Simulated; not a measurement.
Pd (fcc (Cu type)), relaxed and computed with several functionals (plane waves, PAW). Much of their spread follows the volume that each gives.

| functional | V (Å³/atom) | K_Hill (GPa) |
|---|---|---|
| PBE | 15.32 | 169 |
| LDA | 14.14 | ? |
| PBEsol | 14.55 | 205 |
| PBE+D3(BJ) | 14.71 | 194 |
| r²SCAN+D4 | 14.79 | 192 |
| r²SCAN | 14.91 | 186 |

Fit a straight line to ln K against ln V and predict the withheld value.

Least squares on the 5 shown rows: ln K = -3.66 × ln V + (15.116), with a scatter of less than 1 %. For LDA this gives 226. The run itself gave 228, close to the line's value.

All cells were relaxed under the symmetry of their starts (and spin orders); stability against distortions was not tested throughout. Rows with no word on spin ran without spin polarisation. Scalar-relativistic: spin–orbit coupling is off unless named, which matters more the heavier the elements.

Potentials: the later of the program's two PAW sets.

The program is a plane-wave DFT code.
